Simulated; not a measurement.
# Ti$_{3}$Sn: Si on the Sn sites

These are results of DFT PBE, scalar-relativistic, plane waves, PAW, not measurements. Run with 420 eV cutoff, 8×8×4 k-mesh, Gaussian smearing of 0.10 eV, no spin polarisation.

Reference structure (relaxed):

```
Ti Sn
1.0
     5.77556    0.00000    0.00000
    -2.88778   -5.25533    0.00000
     0.00000    0.00000   -9.49992
Ti Sn
12 4
Direct
  0.17666 0.35333 0.12500
  0.17666 0.35333 0.62500
  0.82334 0.64667 0.37500
  0.82334 0.64667 0.87500
  0.16767 0.85268 0.12500
  0.16767 0.85268 0.62500
  0.31499 0.14732 0.37500
  0.31499 0.14732 0.87500
  0.83233 0.14732 0.37500
  0.83233 0.14732 0.87500
  0.68501 0.85268 0.12500
  0.68501 0.85268 0.62500
  0.66736 0.33471 0.12500
  0.66736 0.33471 0.62500
  0.33264 0.66529 0.37500
  0.33264 0.66529 0.87500
```

Si takes some of the 4 Sn sites (atoms counted from 1 in the order above); cell and atoms are relaxed within the symmetry of each ordered start. The mixing energy is per mixed site over the two end members in this structure and cell, which needn't be the stable phases, so a gain doesn't show that the mixture is stable. These are small ordered cells, not random alloys.

End members: Ti3Sn at 18.02 Å³/atom and Ti3Si at 15.60 Å³/atom.

(1) Do Sn and Si mix with a gain or a cost in energy here?

(2) How well does Vegard's rule hold for the volume?

Answers

(1) With a cost in all cells computed: 75.0 meV/site at x = 0.250 (sites 16), 136.6 meV/site at x = 0.500 (sites 15 16), 83.1 meV/site at x = 0.750 (sites 13 15 16).

(2) The excess over the straight line is +0.05 % at x = 0.250, +0.24 % at x = 0.500, +0.03 % at x = 0.750.

Run times: 5 of the runs behind this (PBE cell relaxation; inputs of 16 atoms) took 2.4 to 13 min of wall time each (median 10 min), on 2 threads (processor not recorded). The program was a development build.
